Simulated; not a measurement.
ZnSiP2:
Space group I-42d (No. 122); a = 5.403 Å, b = 5.403 Å, c = 10.465 Å, α = 90.00°, β = 90.00°, γ = 90.00°

```
atom  site  symmetry       x       y       z
----  ----  --------  ------  ------  ------
Zn      4a      -4..  0.0000  0.0000  0.0000
Si      4b      -4..  0.0000  0.0000  0.5000
P       8d       .2.  0.2500  0.2301  0.3750
```
(The calculation used a cell of 8 atoms; values per cell refer to that cell.)

Relaxed at zero pressure with DFT-HSE06 with PAW potentials.

The volume is lowered by 9 % and shape and atoms relax at that volume. What pressure results, and how do the axes share the change?

10.6 GPa; a -3.1 %, b -3.1 %, c -3.0 %; the energy rises by 53 meV/atom.

The gap sampled on the k-mesh is 2.00 eV before. And after?

1.76 eV.

Give the new structure.


Space group I-42d (No. 122); a = 5.2342 Å, b = 5.2342 Å, c = 10.1463 Å, α = 90.00°, β = 90.00°, γ = 90.00°

| atom | site | symmetry | x | y | z |
|---|---|---|---|---|---|
| Zn | 4a | -4.. | 0.0000 | 0.0000 | 0.0000 |
| Si | 4b | -4.. | 0.0000 | 0.0000 | 0.5000 |
| P | 8d | .2. | 0.2500 | 0.2335 | 0.3750 |

The phase is kept; no other phase was compared at this pressure.

Symmetry was held in the HSE06 relaxation.

Potentials: the later of the program's two PAW sets.
